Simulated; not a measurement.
## Data sheet: YB$_{6}$ (DFT)

YB$_{6}$:
```yaml
crystal:
  lattice:
    - [4.08917, 0.00000, 0.00000]
    - [0.00000, 4.08917, 0.00000]
    - [0.00000, 0.00000, 4.08917]
  atoms:
    - { symbol: Y, position: [0.00000, 0.00000, 0.00000] }
    - { symbol: B, position: [0.80106, 0.50000, 0.50000] }
    - { symbol: B, position: [0.19894, 0.50000, 0.50000] }
    - { symbol: B, position: [0.50000, 0.80106, 0.50000] }
    - { symbol: B, position: [0.50000, 0.19894, 0.50000] }
    - { symbol: B, position: [0.50000, 0.50000, 0.80106] }
    - { symbol: B, position: [0.50000, 0.50000, 0.19894] }
```

Space group Pm-3m (No. 221); conventional cell a = 4.089 Å, b = 4.089 Å, c = 4.089 Å, α = 90.00°, β = 90.00°, γ = 90.00°.

Method: plane-wave PAW r²SCAN. Geometry: relaxed at this level of theory. Other levels are named where they apply.

### Cell and energy

- Volume per atom: 9.77 Å³
- Density: 3.73 g/cm³
- Formation energy from the elements (no fitted shifts): -469 meV/atom

### Electronic structure

- Electronic character = metallic (no gap)
- Density of states at the Fermi level = 0.11 states/eV per atom (mean over ±0.08 eV)
- Gap with spin–orbit coupling = none (metallic)

### Mechanics

- Bulk modulus (Birch–Murnaghan fit) = 1790 kbar
- Pressure derivative B′ = 3.6
- Elastic constants (relaxed ions, GPa) = C11 = 481, C12 = 27.8, C44 = 39.3
- Mechanical stability = stable (all eigenvalues of C positive)
- Hill bulk and shear moduli = 179 and 86.5 GPa
- Young's modulus = 224 GPa
- Poisson's ratio = 0.29
- Debye temperature from the elastic constants = 748 K

### Phonons

* **Highest zone-centre frequency**: 1347 cm⁻¹
* **Zone-centre stability**: no imaginary mode at Γ

### Charges

* **Bader charges**: Y +1.93, B -0.32 e

The first step of the workflow began from a Materials Project structure, measured or hypothetical; the Crystallography Open Database files this formula in space group No. 221, but the cells were not matched. Its standing as an ambient phase is unchecked. Symmetry was held in the r²SCAN relaxation. No spin polarisation was allowed. As this level gives no gap, shear constants depend on the k-mesh and smearing (Fermi–Dirac, 0.1 eV here). As this level gives no gap, phonon frequencies hold no LO–TO term and depend on the k-mesh and smearing (Fermi–Dirac, 0.1 eV here). The references are the lowest solids computed at this level, not always the standard phases. Spin–orbit coupling is left out wherever it is not named.

Potentials: the later of the program's two PAW sets.
